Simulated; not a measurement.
The relaxed structure here is a generated cell of TiC: the first start was made by placing the elements on the sites of a structure type, and the end was not matched to a known phase here, so it may be hypothetical. Known forms of TiC include space group No. 225.

One stationary structure of TiC. Space group Immm (No. 71). All values below come from PBEsol (plane waves to 420 eV, PAW, scalar-relativistic).

```cif
data_C6Ti6
_chemical_formula_sum 'Ti6 C6'
_space_group_name_H-M_alt 'P 1'
_space_group_IT_number 1
_cell_length_a 6.09958
_cell_length_b 6.09958
_cell_length_c 6.09958
_cell_angle_alpha 127.986
_cell_angle_beta 122.818
_cell_angle_gamma 80.942
loop_
_space_group_symop_operation_xyz
  'x, y, z'
loop_
_atom_site_label
_atom_site_type_symbol
_atom_site_fract_x
_atom_site_fract_y
_atom_site_fract_z
_atom_site_occupancy
Ti1 Ti 0.00000 0.50000 0.00000 1
Ti2 Ti 0.50000 0.50000 0.50000 1
Ti3 Ti 0.00000 0.00000 0.50000 1
Ti4 Ti 0.50000 0.00000 0.00000 1
Ti5 Ti 0.74386 0.50000 0.24386 1
Ti6 Ti 0.25614 0.50000 0.75614 1
C1 C 0.61819 0.00000 0.61819 1
C2 C 0.38181 0.00000 0.38181 1
C3 C 0.67423 0.67423 0.00000 1
C4 C 0.16008 0.66008 0.50000 1
C5 C 0.83992 0.33992 0.50000 1
C6 C 0.32577 0.32577 0.00000 1
```

```yaml
volume_per_atom: 12.08 Å³
band_gap: no gap (metallic)
Density of states at the Fermi level: about 0.42 states/eV/atom (0.05 eV Fermi–Dirac broadening, 12×12×12 k-mesh)
shortest_distances: C–C 1.38 Å; C–Ti 2.10 Å; Ti–Ti 2.67 Å
k-mesh: 12×12×12
```

Band energies at high-symmetry points (eV from the Fermi level; labels of this space group; no spin-orbit coupling), from −5 eV up to 1.9 eV:

```
point                                                                                                                                            energies
-----  --------------------------------------------------------------------------------------------------------------------------------------------------
Γ            -4.78 -4.77 -4.42 -4.14 -3.95 -3.69 -3.68 -3.23 -3.02 -2.40 -2.24 -1.91 -1.09 -0.83 -0.82 -0.03 0.18 0.27 0.31 0.72 0.89 1.36 1.38 1.44 1.59
X                 -4.82 -4.10 -3.93 -3.50 -2.84 -2.60 -2.59 -2.37 -2.02 -1.76 -1.54 -1.40 -1.38 -1.25 -0.78 -0.78 0.69 0.75 0.83 1.50 1.55 1.58 1.76 1.86
F2                   -4.81 -4.74 -4.54 -3.56 -3.46 -2.98 -2.90 -2.53 -2.30 -2.25 -2.24 -2.20 -1.75 -1.71 -0.61 -0.61 -0.42 -0.38 0.54 0.84 1.23 1.24 1.71
Σ0                   -4.81 -4.74 -4.54 -3.56 -3.46 -2.98 -2.90 -2.53 -2.30 -2.25 -2.24 -2.20 -1.75 -1.71 -0.61 -0.61 -0.42 -0.38 0.54 0.84 1.23 1.24 1.71
Y0                -4.65 -3.93 -3.78 -3.37 -3.09 -2.85 -2.65 -2.58 -2.30 -2.26 -2.26 -2.03 -2.00 -0.53 -0.38 -0.37 0.60 0.61 0.76 1.39 1.41 1.49 1.63 1.71
U0                -4.65 -3.93 -3.78 -3.37 -3.09 -2.85 -2.65 -2.58 -2.30 -2.26 -2.26 -2.03 -2.00 -0.53 -0.38 -0.37 0.60 0.61 0.76 1.39 1.41 1.49 1.63 1.71
R                  -4.54 -4.18 -3.71 -3.21 -3.15 -3.03 -2.80 -2.79 -2.56 -2.10 -2.05 -1.77 -1.66 -1.22 -1.09 0.00 0.29 0.85 0.90 1.14 1.43 1.58 1.69 1.82
W      -4.93 -4.62 -4.01 -4.01 -3.98 -3.88 -3.23 -2.95 -2.81 -2.75 -2.47 -2.37 -2.29 -2.02 -1.86 -0.93 -0.47 0.01 0.02 0.72 0.89 1.05 1.08 1.35 1.50 1.75
```

No spin polarisation in the result.

The run could not lose the symmetry of its start, so the end can be a saddle point.

It was reached from a disturbed copy of a P6/mmm (No. 191) cell, against which it lies -0.21 eV/atom.
